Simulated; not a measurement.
H₂Sb:
```
CELL_PARAMETERS angstrom
      3.47778     0.00000     0.00000
     -1.73889     3.01184     0.00000
      0.00000     0.00000    29.00000
ATOMIC_POSITIONS crystal
  H  0.33333 0.66667 0.47284
  Sb 0.00000 0.00000 0.50000
  H  0.66667 0.33333 0.52716
```
The layer is periodic in x and y and isolated along z.

Relaxed with r²SCAN+D4. Special points in fractions of this cell's reciprocal vectors: Γ (0.000, 0.000, 0.000); M (0.500, 0.000, 0.000); K (0.333, 0.333, 0.000).

Question: List the band energies nearest the Fermi level at these points for the unnamed program at the r²SCAN+D4 level (PAW).

Answer: In eV from the Fermi level; about four levels below and three above (degenerate sets whole), none deeper than 8.9 eV; … stands for higher levels left out; points with the same levels are listed once.

```csv
k,below,above
Γ,-5.33,3.25 3.28 3.71 3.71
M,-7.81 -1.99 -0.58,0.98 …
K,-8.21 -6.42 -6.42,0.21 2.65 2.65
```

Space group P-3m1 (1T). The layer was typed in or built on a layer type; whether it exists free-standing was not checked. The cell was relaxed with r²SCAN+D4 under the symmetry of its start; whether a distortion lowers the energy is not shown. Scalar-relativistic: spin–orbit coupling is off unless named, which matters more the heavier the elements.

Potentials: the later of the program's two PAW sets.
